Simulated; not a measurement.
# A Si vacancy next to a Ge vacancy in zincblende SiGe, 62 atoms, charge 0

Theory: DFT, PBEsol, PAW, plane waves.

Command:

```sh
dft run in.yaml --threads 4 --pin off --max-ram 42750MiB --runs-dir r --events-out ev --progress --plain --backend cuda --devices 0, --max-vram 37GiB
```

The input less its lattice and atoms (starting moments on atoms near the defect: 2 μB in all):

```yaml
crystal:
  symmetry: { detect: false }
kpoints:
  mp_grid: { grid: [1, 1, 1], shift: [0.25, 0.25, 0.25] }
hamiltonian:
  xc: pbesol
magnetization:
  spin_polarized: true
scf:
  occupations: { method: fermi_dirac, width: 0.01 }
relax:
  f_tol: 0.03
  max_steps: 80
  escape_saddle: false
  adjacent_minimum: "off"
output:
  forces: true
  eigenvalues: true
  populations: true
```

Start:

```
Si Ge
1.0
    11.07950    0.00000    0.00000
     0.00000   11.07950    0.00000
     0.00000    0.00000   11.07950
Si Ge
31 31
Direct
  0.00299 0.99896 0.00014
  0.99894 0.99830 0.50171
  0.00039 0.50196 0.00266
  0.00277 0.50035 0.50216
  0.49877 0.99980 0.99996
  0.50037 0.99959 0.49962
  0.50058 0.49813 0.99955
  0.24696 0.24833 0.99907
  0.25154 0.24905 0.50474
  0.25416 0.75101 0.00211
  0.25146 0.74815 0.49651
  0.74992 0.24927 0.00427
  0.75013 0.25312 0.49886
  0.74834 0.75084 0.99787
  0.75205 0.74755 0.49966
  0.24988 0.00278 0.25069
  0.25317 0.99929 0.75018
  0.25442 0.50230 0.24838
  0.24916 0.49861 0.75088
  0.75013 0.00047 0.24686
  0.75409 0.00064 0.75011
  0.75055 0.49950 0.25079
  0.74699 0.49908 0.74772
  0.99909 0.24899 0.24799
  0.99968 0.24867 0.75288
  0.00278 0.75058 0.25051
  0.00235 0.74920 0.74861
  0.50029 0.25016 0.24893
  0.50002 0.24904 0.74856
  0.49997 0.75201 0.24899
  0.49892 0.75217 0.74959
  0.12655 0.12529 0.12453
  0.12827 0.13031 0.62606
  0.12395 0.62345 0.12331
  0.12238 0.62403 0.62704
  0.62373 0.12492 0.12210
  0.62433 0.12373 0.62679
  0.62579 0.62314 0.12298
  0.37547 0.37480 0.12326
  0.37879 0.37423 0.62809
  0.37481 0.87565 0.12431
  0.37439 0.87684 0.62451
  0.87028 0.37224 0.12399
  0.87503 0.37456 0.62378
  0.87441 0.87358 0.12314
  0.87447 0.87646 0.62488
  0.37435 0.12535 0.37170
  0.37601 0.12695 0.87634
  0.37730 0.62341 0.37379
  0.37497 0.62708 0.87436
  0.87242 0.12370 0.37277
  0.87752 0.12775 0.87606
  0.87277 0.62545 0.37361
  0.87379 0.62660 0.87355
  0.12576 0.37276 0.37781
  0.12648 0.37683 0.87189
  0.12444 0.87457 0.37642
  0.12098 0.87652 0.87665
  0.62576 0.37803 0.37273
  0.62489 0.37551 0.87570
  0.62273 0.87467 0.37924
  0.62560 0.87684 0.87459
```

Steps:

| step | energy less the first (eV) | largest force component (eV/Å) |
| --- | --- | --- |
| start | 0.000 | 0.925 |
| 1 | -0.733 | 0.256 |
| 2 | -0.807 | 0.061 |
| 3 | -0.813 | 0.024 |

A structure on the way, about -0.81 eV from the start:

```
Si Ge
1.0
    11.07950    0.00000    0.00000
     0.00000   11.07950    0.00000
     0.00000    0.00000   11.07950
Si Ge
31 31
Direct
  0.00025 0.00068 0.00039
  0.99930 0.99936 0.50030
  0.99911 0.50044 0.99882
  0.00051 0.49954 0.49937
  0.50071 0.99919 0.99912
  0.49999 0.99981 0.49992
  0.49994 0.50011 0.99959
  0.25035 0.25024 0.99964
  0.25259 0.25217 0.50088
  0.25172 0.75018 0.99873
  0.25510 0.74430 0.49895
  0.75021 0.25253 0.99799
  0.74438 0.25463 0.49935
  0.75086 0.75072 0.99988
  0.74320 0.74143 0.51391
  0.25041 0.99997 0.25014
  0.25180 0.99901 0.74995
  0.25231 0.50084 0.25211
  0.25503 0.49906 0.74456
  0.75012 0.99845 0.25249
  0.75030 0.00061 0.75064
  0.74456 0.49974 0.25441
  0.74302 0.51448 0.74064
  0.00001 0.25061 0.25030
  0.99887 0.25222 0.74993
  0.99871 0.75047 0.25174
  0.00094 0.75082 0.75041
  0.50074 0.25217 0.25192
  0.49893 0.25442 0.74476
  0.49921 0.74475 0.25381
  0.51308 0.74224 0.74194
  0.12483 0.12506 0.12490
  0.12529 0.12544 0.62399
  0.12528 0.62423 0.12557
  0.12580 0.62505 0.62470
  0.62462 0.12555 0.12541
  0.62515 0.12530 0.62498
  0.62534 0.62552 0.12459
  0.37467 0.37456 0.12490
  0.38506 0.38433 0.61113
  0.37522 0.87358 0.12616
  0.37939 0.86998 0.62505
  0.87343 0.37538 0.12616
  0.87012 0.37978 0.62460
  0.87505 0.87527 0.12548
  0.87347 0.87340 0.62544
  0.37495 0.12516 0.37473
  0.37545 0.12602 0.87334
  0.38514 0.61153 0.38351
  0.37970 0.62519 0.86985
  0.87349 0.12642 0.37510
  0.87522 0.12567 0.87493
  0.87048 0.62474 0.37990
  0.87361 0.62534 0.87269
  0.12622 0.37462 0.37420
  0.12656 0.37544 0.87314
  0.12661 0.87332 0.37505
  0.12603 0.87536 0.87518
  0.61180 0.38396 0.38354
  0.62507 0.38083 0.86844
  0.62487 0.86876 0.38032
  0.62506 0.87316 0.87294
```

End:

```
Si Ge
1.0
    11.07950    0.00000    0.00000
     0.00000   11.07950    0.00000
     0.00000    0.00000   11.07950
Si Ge
31 31
Direct
  0.00029 0.00063 0.00045
  0.99922 0.99918 0.50035
  0.99916 0.50045 0.99886
  0.00060 0.49955 0.49933
  0.50055 0.99925 0.99906
  0.49993 0.99992 0.49983
  0.50004 0.50007 0.99959
  0.25047 0.25048 0.99945
  0.25289 0.25248 0.50104
  0.25240 0.75006 0.99855
  0.25524 0.74428 0.49914
  0.74986 0.25281 0.99804
  0.74435 0.25489 0.49948
  0.75070 0.75069 0.99989
  0.74193 0.74029 0.51517
  0.25049 0.99966 0.25032
  0.25226 0.99890 0.74992
  0.25267 0.50120 0.25213
  0.25513 0.49933 0.74404
  0.74987 0.99837 0.25254
  0.75058 0.00033 0.75048
  0.74443 0.49978 0.25452
  0.74186 0.51550 0.73977
  0.99966 0.25064 0.25031
  0.99877 0.25239 0.74976
  0.99871 0.75000 0.25218
  0.00079 0.75069 0.75042
  0.50089 0.25252 0.25220
  0.49933 0.25464 0.74430
  0.49945 0.74462 0.25421
  0.51433 0.74145 0.74107
  0.12500 0.12513 0.12497
  0.12554 0.12557 0.62404
  0.12561 0.62438 0.12537
  0.12554 0.62513 0.62481
  0.62438 0.12571 0.12546
  0.62532 0.12506 0.62509
  0.62535 0.62544 0.12470
  0.37476 0.37473 0.12497
  0.38579 0.38512 0.61026
  0.37553 0.87330 0.12628
  0.37994 0.86976 0.62476
  0.87302 0.37554 0.12620
  0.87006 0.38020 0.62442
  0.87500 0.87500 0.12577
  0.87311 0.87286 0.62510
  0.37483 0.12538 0.37461
  0.37561 0.12649 0.87295
  0.38586 0.61066 0.38451
  0.38007 0.62488 0.86941
  0.87304 0.12652 0.37529
  0.87496 0.12595 0.87487
  0.87005 0.62451 0.38009
  0.87321 0.62510 0.87255
  0.12609 0.37448 0.37426
  0.12661 0.37549 0.87276
  0.12668 0.87292 0.37527
  0.12611 0.87517 0.87506
  0.61090 0.38492 0.38449
  0.62481 0.38088 0.86843
  0.62480 0.86877 0.38064
  0.62490 0.87306 0.87272
```

The run converged.

Time: 9.2 s of wall time on one NVIDIA H100 with 4 processor threads, on a host shared with other runs; peak host memory 1.6 GiB.

Problem. How much energy did the relaxation gain, and which atom moved most?

Solution. 0.81 eV in 3 steps, from a start with small random displacements; atom 40 (Ge) moved 0.24 Å, the median atom 0.05 Å (drift of the whole cell removed).

The moment started at 2 μB and ended at 2.0 μB; no other spin state is shown. The one k point has no symmetry partners, which can distort the end along one axis.
